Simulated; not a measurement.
GaPd3N (anti-perovskite, space group No. 221) is relaxed with PBEsol (plane waves, PAW). What lattice parameters of the conventional cell result?

a = 4.085 Å.

Is it a metal or does it have a gap at this level?

No gap at this level.

Space group Pm-3m (anti-perovskite). The start of the workflow was typed in or built on a structure type; neither database checked (COD, Materials Project) lists it. Whether it is the stable phase at ambient conditions was not checked. The PBEsol relaxation kept the symmetry of its start. At this level the phase is dynamically unstable (imaginary phonons). No spin polarisation was allowed. Scalar-relativistic: spin–orbit coupling is off unless named, which matters more the heavier the elements.

Potentials: the earlier of the program's two PAW sets. The files were generated under PBE; for other functionals the program regenerates the frozen cores, and for LDA and PBEsol the local potential too.
